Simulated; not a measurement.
A starting guess for ZrSi:

```
CELL_PARAMETERS angstrom
      0.00000     2.88278     2.88278
      2.88278     0.00000     2.88278
      2.88278     2.88278     0.00000
ATOMIC_POSITIONS crystal
  Si 0.00000 0.00000 0.00000
  Zr 0.50000 0.50000 0.50000
```

Question: What pressure does plane-wave PAW PBEsol find here?

Answer: -17.8 GPa.

Question: Cell and atoms are relaxed under the start's symmetry. What changes?

Answer: The volume shrinks by 20.5 % and the energy changes by -330 meV/atom; space group Fm-3m. Structure at the end of this first relaxation, on a coarse k-mesh:
```
CELL_PARAMETERS angstrom
      0.00000     2.67022     2.67022
      2.67022     0.00000     2.67022
      2.67022     2.67022     0.00000
ATOMIC_POSITIONS crystal
  Si 0.00000 0.00000 0.00000
  Zr 0.50000 0.50000 0.50000
```

A made-up cell: these elements were put on the sites of a structure type; neither database checked (COD, Materials Project) lists it. COD files the formula under space group No. 62, 63, so this cell is another polymorph or a model. Whether it is the stable phase at ambient conditions was not checked. The PBEsol relaxation kept the symmetry of its start; whether a distortion lowers the energy is not shown. The run is not spin-polarised.

Potentials: the later of the program's two PAW sets.
